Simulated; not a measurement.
Starting cell, Mg2Ge (anti-fluorite):

```
CELL_PARAMETERS angstrom
      0.00000     6.42125     6.42125
      3.21062     3.21062     6.42125
      3.21062     3.21062     0.00000
ATOMIC_POSITIONS crystal
  Ge 0.00000 0.00000 0.00000
  Ge 0.50000 0.00000 0.00000
  Mg 0.00000 0.25000 0.25000
  Mg 0.50000 0.25000 0.25000
  Mg 0.00000 0.75000 0.75000
  Mg 0.50000 0.75000 0.75000
```

The atoms are displaced by Q × the pattern below (from a DFPT mode at X = (0.5, 0.5, 0.0), largest move 1; Q in Å), at fixed cell. It is one choice among 2 degenerate patterns. (q is in reciprocal vectors of the primitive cell; the cell shown is doubled to hold the pattern.)

| atom | x | y | z |
|---|---|---|---|
| Ge1 | 0.330 | 0.000 | 0.000 |
| Ge2 | -0.330 | 0.000 | 0.000 |
| Mg3 | 0.000 | -1.000 | 0.000 |
| Mg4 | 0.000 | 1.000 | 0.000 |
| Mg5 | 0.000 | -1.000 | 0.000 |
| Mg6 | 0.000 | 1.000 | 0.000 |

Level of theory: PBE (plane waves to 420 eV, PAW, scalar-relativistic). k mesh 9×9×9 (Γ-centred), Fermi-Dirac smearing 0.05 eV. Energies are smeared free energies. Mg2Ge was relaxed with its symmetry unable to fall. The zero of ΔE is the undisplaced structure.

| Q (Å) | −dE/dQ from forces (eV/Å) | ΔE (eV/cell) |
|---|---|---|
| -0.100 | 2.725 | (withheld) |
| -0.083 | 2.252 | (withheld) |
| -0.067 | 1.789 | 0.0593 |
| -0.050 | 1.334 | 0.0332 |
| -0.033 | 0.886 | (withheld) |
| -0.017 | 0.442 | (withheld) |
| 0.000 | 0.000 | 0.0000 |
| 0.017 | -0.442 | (withheld) |
| 0.033 | -0.886 | (withheld) |
| 0.050 | -1.334 | 0.0332 |
| 0.067 | -1.789 | 0.0593 |
| 0.083 | -2.252 | (withheld) |
| 0.100 | -2.725 | (withheld) |

Q: What belongs in the gaps?

A: 
- -0.100, ΔE (eV/cell): 0.1344
- -0.083, ΔE (eV/cell): 0.0929
- -0.033, ΔE (eV/cell): 0.0147
- -0.017, ΔE (eV/cell): 0.0037
- 0.017, ΔE (eV/cell): 0.0037
- 0.033, ΔE (eV/cell): 0.0147
- 0.083, ΔE (eV/cell): 0.0929
- 0.100, ΔE (eV/cell): 0.1344

(A displaced cell: forces are minus the slopes of the energy, force constants its curvatures, and phonons follow from these.)
